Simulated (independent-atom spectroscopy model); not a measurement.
## Ion backscattering of La₂Bi

Material: La₂Bi, density 7.808 g/cm³ (from a DFT-relaxed cell). Simulated ion backscattering from a thin film (Rutherford cross sections with L'Ecuyer screening, mean atomic weights, no energy loss or resonances); ideal resolution, and atoms about as light as the ion give no peak.

Conditions: 2 MeV ⁷Li ions, scattering angle 165°.

```csv
energy (keV),assignment,relative intensity,kinematic factor,cross section (b/sr)
1639,La,95.1,0.8197,9.59
1753,Bi,100.0,0.8763,20.2
```
